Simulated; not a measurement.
Data:

NaCl:
```cif
data_Cl4Na4
_chemical_formula_sum 'Cl4 Na4'
_space_group_name_H-M_alt 'Fm-3m'
_space_group_IT_number 225
_space_group_name_Hall '-F 4 2 3'
_cell_length_a 5.69552
_cell_length_b 5.69552
_cell_length_c 5.69552
_cell_angle_alpha 90.000
_cell_angle_beta 90.000
_cell_angle_gamma 90.000
loop_
_atom_site_label
_atom_site_type_symbol
_atom_site_symmetry_multiplicity
_atom_site_Wyckoff_symbol
_atom_site_fract_x
_atom_site_fract_y
_atom_site_fract_z
_atom_site_occupancy
Cl1 Cl 4 a 0.00000 0.00000 0.00000 1
Na1 Na 4 b 0.50000 0.50000 0.50000 1
```
(The calculation used a cell of 2 atoms; values per cell refer to that cell.)

This is the PBE-relaxed structure.

**Question.** All from plane-wave PAW PBE, unless another level is named. Predict the formation energy from the elements (no fitted shifts).

**Answer.** -1.82 eV/atom.

**Question.** Give the hole effective mass, band 3 of 3 at the edge.

**Answer.** 0.65 along [100], 0.57 along [110], 0.54 along [111] (mₑ).

**Question.** And the electron effective mass?

**Answer.** 0.40 mₑ (isotropic).

**Question.** Predict the hole effective mass, band 1 of 3 at the edge.

**Answer.** 2.9 along [100], 9.2 along [110], 5.4 along [111] (mₑ).

**Question.** Next, the valence-band maximum?

**Answer.** at Γ.

**Question.** Next, the weight of the valence-edge state by species (Voronoi cells)?

**Answer.** Cl 95 %, Na 5 %.

The cell was relaxed with PBE under the symmetry of its start. The references are the lowest solids computed at this level, not always the standard phases (solids in place of the gases).

Potentials: the later of the program's two PAW sets.

Edges and masses are those of Kohn–Sham bands, whose gap is no quasiparticle gap.
